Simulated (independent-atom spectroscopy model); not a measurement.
**X-ray reflectivity of Ti / Pt / La₂O₃ / Si**

Simulated: specular X-ray reflectivity by Parratt recursion with Névot-Croce roughness and Henke factors; no beam divergence or background; θ is the grazing angle of incidence, not 2θ. Photon energy 6930.3 eV; layers from the top.

```csv
layer,density (g/cm³),thickness (nm),roughness of its top (nm)
Ti,4.35,2.29,0.2
Pt,19.89,7.82,0.72
La₂O₃,5.81,27.6,0.59
Si,2.33,substrate,0.62
```

```
θ (°)  log₁₀ R
 0.08    -0.01
 0.11    -0.02
 0.14    -0.03
 0.17    -0.03
  0.2    -0.04
 0.23    -0.04
 0.26    -0.05
 0.29    -0.06
 0.32    -0.07
 0.35    -0.08
 0.38    -0.09
 0.41    -0.10
 0.44    -0.12
 0.47    -0.14
  0.5    -0.16
 0.53    -0.19
 0.56    -0.22
 0.59    -0.27
 0.62    -0.33
 0.65    -0.41
 0.68    -0.51
 0.71    -0.65
 0.74    -0.84
 0.77    -1.05
  0.8    -1.31
 0.83    -1.69
 0.86    -2.31
 0.89    -3.03
 0.92    -3.11
 0.95    -2.80
 0.98    -2.42
 1.01    -2.20
 1.04    -2.15
 1.07    -2.22
  1.1    -2.28
 1.13    -2.29
 1.16    -2.29
 1.19    -2.36
 1.22    -2.51
 1.25    -2.68
```

The reflectivity stays below one half from 0.62° on. Away from its ends the grid shows 1 minimum deeper than 0.02 in log₁₀ R, and log₁₀ R is -2.7 at 1.25°.
